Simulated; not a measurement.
**Question.** Each is relaxed and computed with HSE06 (plane waves, PAW). Which alone has a direct gap?
A) AlN, P6_3mc (Al on 2a, Al on 2b, N on 2a, N on 2b)
B) BN, wurtzite
C) MnN, zinc blende, held non-magnetic
D) LaN, P4/nmm (La on 2c, N on 2a)

**Answer.** C, MnN, zinc blende. MnN: gap 0.40 eV (direct) in the non-magnetic state, though a magnetic state, not tried here, is likely to lie lower and can have another gap or none; AlN: gap 5.31 eV (indirect); BN: gap 6.52 eV (indirect); LaN: gap 2.39 eV (indirect). Built on a structure type that need not be the filed one of that space group: AlN, P6_3mc (Al on 2a, Al on 2b, N on 2a, N on 2b). Not the usual ambient phase: AlN, P6_3mc (Al on 2a, Al on 2b, N on 2a, N on 2b); BN, wurtzite. Standing as an ambient phase not checked: MnN, zinc blende; LaN, P4/nmm (La on 2c, N on 2a). All cells were relaxed under the symmetry of their starts (and spin orders); stability against distortions was not tested throughout. Rows with no word on spin ran without spin polarisation. Scalar-relativistic: spin–orbit coupling is off unless named, which matters more the heavier the elements.

Potentials: the later of the program's two PAW sets.
